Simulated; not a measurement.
**Migration of Y in Al**

All numbers below come from DFT PBE, scalar-relativistic, plane waves, PAW. (420 eV cutoff, 3×3×3 k-mesh, Gaussian smearing of 0.10 eV, no spin polarisation)

In a supercell of 27 host sites, Y trades places with a neighbouring Al vacancy, moving 1.89 Å between the relaxed ends. Climbing-image nudged elastic band at fixed cell with images 0 (start) to 6 (end), the path measured over all atoms, converged to 0.05 eV/Å; the order of the saddle wasn't checked, and the small cell leaves errors of about a tenth of an eV.

Command:

```bash
dft run input.yaml --threads 4 --pin off --max-ram 8192MiB --backend cpu --events-out ev --progress --plain --runs-dir out
```

Input:

```yaml
crystal:
  lattice:
    - [-6.0624313821, -6.0624313821, 0.0]
    - [-6.0624313821, 0.0, -6.0624313821]
    - [0.0, -6.0624313821, -6.0624313821]
  atoms:
    - { symbol: "Y", position: [0.6102795782, 0.6666666667, 0.6666666667] }
    - { symbol: Al, position: [-0.0076663081, 0.6666666667, 0.6666666667] }
    - { symbol: Al, position: [0.6830308302, 0.3008930017, 0.6597293486] }
    - { symbol: Al, position: [0.3337865721, 0.3486765029, 0.664461259] }
    - { symbol: Al, position: [-0.0139952917, 0.3373636013, 0.6707909936] }
    - { symbol: Al, position: [0.6608259698, -0.0040302679, 0.6625423397] }
    - { symbol: Al, position: [0.3103198471, 0.0324403316, 0.6736039848] }
    - { symbol: Al, position: [0.0135910007, -0.0153431696, 0.6688720744] }
    - { symbol: Al, position: [0.6830308302, 0.6597293486, 0.3008930017] }
    - { symbol: Al, position: [0.3337865721, 0.664461259, 0.3486765029] }
    - { symbol: Al, position: [-0.0139952917, 0.6707909936, 0.3373636013] }
    - { symbol: Al, position: [0.6735086456, 0.3284846733, 0.3284846733] }
    - { symbol: Al, position: [0.3322497476, 0.3329098568, 0.3329098568] }
    - { symbol: Al, position: [0.0169214586, 0.3248649308, 0.3248649308] }
    - { symbol: Al, position: [0.6726533017, 0.0061116774, 0.3272216559] }
    - { symbol: Al, position: [0.3525417185, -0.0265430774, 0.3598764108] }
    - { symbol: Al, position: [0.0103334372, -0.0033729111, 0.3367062444] }
    - { symbol: Al, position: [0.6608259698, 0.6625423397, -0.0040302679] }
    - { symbol: Al, position: [0.3103198471, 0.6736039848, 0.0324403316] }
    - { symbol: Al, position: [0.0135910007, 0.6688720744, -0.0153431696] }
    - { symbol: Al, position: [0.6726533017, 0.3272216559, 0.0061116774] }
    - { symbol: Al, position: [0.3525417185, 0.3598764108, -0.0265430774] }
    - { symbol: Al, position: [0.0103334372, 0.3367062444, -0.0033729111] }
    - { symbol: Al, position: [0.6647361279, 0.0004234765, 0.0004234765] }
    - { symbol: Al, position: [0.333317987, 0.0084684025, 0.0084684025] }
    - { symbol: Al, position: [-0.0028553411, 0.00484866, 0.00484866] }
basis:
  ecutwfc: 420
  xc_grid: 2
kpoints:
  mp_grid: { grid: [3, 3, 3], shift: [0.0, 0.0, 0.0] }
hamiltonian:
  xc: pbe
scf:
  occupations: { method: gaussian, width: 0.1 }
output:
  forces: true
neb:
  images: 5
  f_tol: 0.05
  max_iterations: 70
  order_check: false
  final_atoms:
    - { symbol: "Y", position: [0.389720444, 0.6666666667, 0.6666666667] }
    - { symbol: Al, position: [0.0076663738, 0.6666666667, 0.6666666667] }
    - { symbol: Al, position: [0.6896801497, 0.3008929715, 0.6597293733] }
    - { symbol: Al, position: [0.3391740448, 0.3373636043, 0.6707909972] }
    - { symbol: Al, position: [-0.0135910394, 0.3486765299, 0.6644612766] }
    - { symbol: Al, position: [0.6662134338, -0.0153431966, 0.6688720568] }
    - { symbol: Al, position: [0.3169691612, 0.0324403618, 0.67360396] }
    - { symbol: Al, position: [0.013995313, -0.0040302709, 0.6625423361] }
    - { symbol: Al, position: [0.6896801497, 0.6597293733, 0.3008929715] }
    - { symbol: Al, position: [0.3391740448, 0.6707909972, 0.3373636043] }
    - { symbol: Al, position: [-0.0135910394, 0.6644612766, 0.3486765299] }
    - { symbol: Al, position: [0.66668202, 0.3248649304, 0.3248649304] }
    - { symbol: Al, position: [0.3352638475, 0.3329098746, 0.3329098746] }
    - { symbol: Al, position: [0.0028553203, 0.3284846779, 0.3284846779] }
    - { symbol: Al, position: [0.6474582706, -0.0265430305, 0.3598763639] }
    - { symbol: Al, position: [0.3273466835, 0.0061116937, 0.3272216396] }
    - { symbol: Al, position: [-0.0103334302, -0.0033728983, 0.3367062316] }
    - { symbol: Al, position: [0.6662134338, 0.6688720568, -0.0153431966] }
    - { symbol: Al, position: [0.3169691612, 0.67360396, 0.0324403618] }
    - { symbol: Al, position: [0.013995313, 0.6625423361, -0.0040302709] }
    - { symbol: Al, position: [0.6474582706, 0.3598763639, -0.0265430305] }
    - { symbol: Al, position: [0.3273466835, 0.3272216396, 0.0061116937] }
    - { symbol: Al, position: [-0.0103334302, 0.3367062316, -0.0033728983] }
    - { symbol: Al, position: [0.6677502633, 0.0004234588, 0.0004234588] }
    - { symbol: Al, position: [0.3264913428, 0.0048486554, 0.0048486554] }
    - { symbol: Al, position: [-0.0169214525, 0.0084684029, 0.0084684029] }
```

Course of the band:

| iteration | largest band force (eV/Å) | climbing image | energies over image 0 (eV) |
| --- | --- | --- | --- |
| 1 | 0.562 | none | 0.000 0.152 0.403 0.520 0.403 0.152 0.000 |
| 2 | 0.181 | 3 | 0.000 0.066 0.122 0.163 0.122 0.066 0.000 |
| 3 | 0.028 | 3 | 0.000 0.037 0.103 0.133 0.103 0.037 0.000 |
| 4 | 0.028 | 3 | 0.000 0.037 0.103 0.132 0.103 0.037 0.000 |

Final band:

| image | path (Å) | E − E(0) (eV) | Y x (Å) | Y y (Å) | Y z (Å) | force on Y (eV/Å) |
| --- | --- | --- | --- | --- | --- | --- |
| 0 | 0.00 | 0.000 | -7.741 | -7.741 | -8.083 | 0.00 |
| 1 | 0.40 | 0.037 | -7.556 | -7.556 | -8.083 | 0.12 |
| 2 | 0.79 | 0.103 | -7.332 | -7.332 | -8.083 | 0.12 |
| 3 | 1.19 | 0.132 | -7.073 | -7.073 | -8.083 | 0.00 |
| 4 | 1.59 | 0.103 | -6.813 | -6.813 | -8.083 | 0.12 |
| 5 | 1.99 | 0.037 | -6.589 | -6.589 | -8.083 | 0.12 |
| 6 | 2.38 | 0.000 | -6.404 | -6.404 | -8.083 | 0.00 |

Barrier 0.13 eV. 

Cost: a run of the PBE path search behind this (26 atoms in its input) took 4 min of wall time on 4 threads of Arm Neoverse V2, with a peak memory of 2.7 GiB. The machine was shared, so the time is rough. The program was a development build.
